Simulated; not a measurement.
According to r²SCAN (plane waves, PAW), SiS$_{2}$ in the tetragonal phase (I-42d; Si on 4a, S on 8d) relaxes to a = 5.555 Å, c = 8.696 Å. Si has 4 nearest neighbours from 2.14 Å (tetrahedral); S has 2 nearest neighbours from 2.14 Å (bent). Its formation energy from the elements is -0.74 eV/atom, with no fitted shifts.

It is gapped at this level: 3.54 eV (indirect). HSE06 on the same cell gives 4.20 eV. Electrons at the band edge weigh 0.38, 0.61, 0.61 mₑ (principal values). The hole mass is 0.94, 1.0, 1.6 mₑ (principal values).

The bulk modulus is 28.4 GPa. Bader charges are Si +2.67, S -1.33 e.

The first step of the workflow began from a Materials Project structure, measured or hypothetical; the Crystallography Open Database files this formula in space group No. 122, but the cells were not matched. Whether it is the stable phase at ambient conditions was not checked. The cell was relaxed with r²SCAN under the symmetry of its start; whether a distortion lowers the energy is not shown. The references are the lowest solids computed at this level, not always the standard phases.

Potentials: the later of the program's two PAW sets.
